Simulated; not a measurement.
Input:

Input:
```yaml
crystal:
  lattice:
    - [2.4039395588, 1.3879151514, 4.3742050874]
    - [-2.4039395588, 1.3879151514, 4.3742050874]
    - [0.0, -2.7758303028, 4.3742050874]
  atoms:
    - { symbol: Al, position: [0.1478881112, 0.1478881112, 0.1478881112] }
    - { symbol: Al, position: [0.8521118888, 0.8521118888, 0.8521118888] }
    - { symbol: Al, position: [0.3521118888, 0.3521118888, 0.3521118888] }
    - { symbol: Al, position: [0.6478881112, 0.6478881112, 0.6478881112] }
    - { symbol: O, position: [0.9438494058, 0.5561505942, 0.25] }
    - { symbol: O, position: [0.0561505942, 0.4438494058, 0.75] }
    - { symbol: O, position: [0.25, 0.9438494058, 0.5561505942] }
    - { symbol: O, position: [0.75, 0.0561505942, 0.4438494058] }
    - { symbol: O, position: [0.5561505942, 0.25, 0.9438494058] }
    - { symbol: O, position: [0.4438494058, 0.75, 0.0561505942] }
kpoints:
  mp_grid: { grid: [7, 7, 7] }
  band_path:
    path:
      - [[0.0, 0.0, 0.0], [0.5, 0.5, 0.5], [0.7662157529, 0.2337842471, 0.5]]  # Γ-T-H_2
      - [[0.5, -0.2337842471, 0.2337842471], [0.5, 0.0, 0.0], [0.0, 0.0, 0.0], [0.3668921235, -0.3668921235, 0.0]]  # H_0-L-Γ-S_0
      - [[0.6331078765, 0.0, 0.3668921235], [0.5, 0.0, 0.5], [0.0, 0.0, 0.0]]  # S_2-F-Γ
      - [VBM, CBM]
    npoints: 16
basis: { xc_grid: 2 }
hamiltonian:
  xc: pbe
  pseudopotentials: { paw: { folder: ./paw }, kind: paw }
scf:
  n_extra_bands: 20
  convergence: { dr2_threshold: 0.0000000001 }
  occupations: { method: fixed }
checkpoint: { write: static.run }
output:
  forces: true
  stress: true
  eigenvalues: true
  cutoff_correction: 700 eV
  dos:
    e_range: [-15.0, 12.0]
    de: 0.05
    nscf_kmesh: { grid: [11, 11, 11] }
    projected: { site_lists: { cell: [Al, O] } }
```

Output (shortened):

```
Pseudopotential: Al, paw, valence charge 3
Pseudopotential: O, paw, valence charge 6
Functional definition: PBE
Crystal: 10 atoms, lattice volume = 87.566 Å³
Basis set: ecut = 420 eV, 1707 PW (Γ), exchange–correlation on 72×72×72 points (8 copies of the dense FFT grid, shifted against one another)
Bands: 44, of which v1, the nominal top of the filled ones, is band 24 counted from 1 (23 counted from 0)
Symmetry: 12 space group operations
Space group: R-3c (ITA 167), of the structure as read, at distance tolerance 4.4e-5 Å
k-points: 44 of 343
SCF iter   1: F=—  HF=-5573.192052 eV  |F-HF|=—  |Δ(HF+E_count)|=         —  Δρ=1.27e-1  dr2=1.34e1  ethr=3.10e-3  ⟨swp⟩=4.8  Hψ=6959  notcnv=0  defer=751
preconditioner: auto → Resta (q_TF=auto, 2.468 Å⁻¹)
SCF iter   2: F=—  HF=-5569.731199 eV  |F-HF|=—  |Δ(HF+E_count)|=    3.46e0  Δρ=4.32e-2  dr2=7.19e-1  ethr=3.10e-3  ⟨swp⟩=2.2  Hψ=3618  notcnv=0  defer=645
SCF iter   3: F=—  HF=-5569.656148 eV  |F-HF|=—  |Δ(HF+E_count)|=   7.51e-2  Δρ=2.19e-2  dr2=2.34e-1  ethr=1.50e-3  ⟨swp⟩=2.0  Hψ=1413  notcnv=0  defer=790
SCF iter   4: F=—  HF=-5569.655920 eV  |F-HF|=—  |Δ(HF+E_count)|=   2.28e-4  Δρ=1.31e-3  dr2=6.81e-4  ethr=4.87e-4  ⟨swp⟩=3.0  Hψ=2427  notcnv=0  defer=789
SCF iter   5: F=—  HF=-5569.657156 eV  |F-HF|=—  |Δ(HF+E_count)|=   1.24e-3  Δρ=1.58e-4  dr2=2.82e-5  ethr=1.42e-6  ⟨swp⟩=2.0  Hψ=2355  notcnv=0  defer=792
SCF iter   6: F=—  HF=-5569.657194 eV  |F-HF|=—  |Δ(HF+E_count)|=   3.84e-5  Δρ=4.37e-5  dr2=1.84e-6  ethr=5.88e-8  ⟨swp⟩=2.0  Hψ=2288  notcnv=0  defer=722
SCF iter   7: F=—  HF=-5569.657196 eV  |F-HF|=—  |Δ(HF+E_count)|=   2.24e-6  Δρ=4.65e-6  dr2=1.18e-8  ethr=3.84e-9  ⟨swp⟩=2.0  Hψ=2932  notcnv=0  defer=614
SCF iter   8: F=—  HF=-5569.657196 eV  |F-HF|=—  |Δ(HF+E_count)|=   1.41e-8  Δρ=7.90e-7  dr2=4.69e-10  ethr=2.47e-11  ⟨swp⟩=2.1  Hψ=2274  notcnv=0  defer=614
SCF iter   9: F=-5569.657196 eV  HF=-5569.657196 eV  |F-HF|=7.28e-12  |Δ(HF+E_count)|=  3.99e-10  Δρ=1.25e-7  dr2=1.16e-11  ethr=1.00e-12  ⟨swp⟩=11.4  Hψ=12442  notcnv=0
SCF 1 converged in 9 iterations: F = -5569.657196 eV  dr2 = 1.16e-11
NSCF: frozen V_eff on 32 k-points
NSCF: frozen V_eff on 32 k-points
NSCF: frozen V_eff on 32 k-points
NSCF: frozen V_eff on 14 k-points
NSCF: frozen V_eff on 4 k-points
NSCF: frozen V_eff on 10 k-points
NSCF: frozen V_eff on 10 k-points
NSCF: frozen V_eff on 3 k-points
NSCF: frozen V_eff on 132 k-points
NSCF: frozen V_eff on 146 k-points
SCF converged after 9 iterations
Free energy (F): -5569.657196 eV
Harris-Foulkes:  -5569.657196 eV  (|F-HF|=7.28e-12)
Internal energy: -5569.657196 eV  (E = F + TS)
E sigma→0 (E₀):  -5569.657196 eV
Estimated correction to a cutoff of 700 eV: -0.020586 eV
Fermi energy:    7.325101 eV
--- Per-component energies (eV) ---
  E_band       = 51.336767
  E_kinetic    = 1136.521812
  E_local      = -1991.202447  (includes V_loc(G=0)·N_el)
  E_nonlocal   = 350.107498
  E_hartree    = 756.617399
  E_xc         = -590.892246
  E_vxc        = -679.338677  (∫ρ·V_xc dr)
  E_paw        = -2857.083792  (= ΣΔE_a)
  E_vpaw       = -277.990939  (= ΣTr[D̂ρ^β])
  E_aug_tail   = 0.004743  (compensation charges beyond the density's cutoff)
  E_ewald      = -2373.730164
  E_smearing   =  0.000000  (= −TS)
  E_closure    = 0.000000  (closes the sum)
  Σ components = -5569.657196   (vs F -5569.657196, Δ=0.00e0)
  [band-id]    e_kinetic+e_local+e_nonlocal+2·e_hartree+e_vxc+e_vpaw+e_augmentation_tail = 51.336788   (vs E_band 51.336767, Δ=2.07e-5)
--- Forces (eV/Å), atoms counted from 1 ---
  atom   1  Al     0.00000000     0.00000000    -0.00252760
  atom   2  Al     0.00000000     0.00000000     0.00252760
  atom   3  Al     0.00000000     0.00000000     0.00252760
  atom   4  Al     0.00000000     0.00000000    -0.00252760
  atom   5  O     -0.00122213     0.00000000     0.00000000
  atom   6  O      0.00122213     0.00000000     0.00000000
  atom   7  O      0.00061107    -0.00105840     0.00000000
  atom   8  O     -0.00061107     0.00105840     0.00000000
  atom   9  O      0.00061107     0.00105840     0.00000000
  atom  10  O     -0.00061107    -0.00105840     0.00000000
  max |Σ_I F_I| component: 4.23e-18 eV/Å
--- Stress (GPa, compression-positive) ---
        0.009953       0.000000       0.000000
        0.000000       0.009953       0.000000
        0.000000       0.000000      -0.020216
  P = ⅓ Tr σ = -0.0001 GPa (-0.001 kbar)
--- Band table (eV; the first three rows and the last of 44) ---
  k-point 0: bands = ["-11.6620", "-9.4528", "-9.1904", "-9.1904", "-8.8888", "-8.8888", "0.5922", "1.5538", "1.9524", "1.9524", "3.0398", "3.1688", "3.1688", "4.1524", "4.4415", "5.9540", "5.9540", "6.0921", "6.0921", "6.8661", "6.8661", "7.2953", "7.2953", …
  k-point 1: bands = ["-11.5610", "-9.4942", "-9.2559", "-9.2104", "-8.9372", "-8.8952", "0.7047", "1.3472", "1.8150", "2.4347", "2.5722", "3.0984", "3.8636", "4.5624", "4.6651", "5.5720", "5.9087", "5.9913", "6.1633", "6.6123", "6.7131", "7.0392", "7.2719", …
  k-point 2: bands = ["-11.2699", "-9.7988", "-9.2439", "-9.2388", "-9.0486", "-8.9350", "0.8965", "1.4408", "1.4916", "2.4020", "3.0043", "3.4272", "4.6008", "4.7380", "5.1868", "5.3440", "5.5268", "5.6787", "6.0028", "6.0124", "6.5738", "6.8672", "7.1602", …
  k-point 43: bands = ["-10.7171", "-10.5652", "-9.3060", "-9.2178", "-8.9634", "-8.9266", "1.7410", "1.8344", "2.6974", "2.7083", "3.1149", "3.5001", "3.6313", "3.7823", "4.8013", "5.0188", "5.0844", "5.5432", "5.7458", "5.9036", "6.7582", "6.7599", …
```

Cost: roughly 80 core-seconds on shared cores.

Symmetry was held in the PBE relaxation.

Potentials: the earlier of the program's two PAW sets.

The program is a plane-wave DFT code.
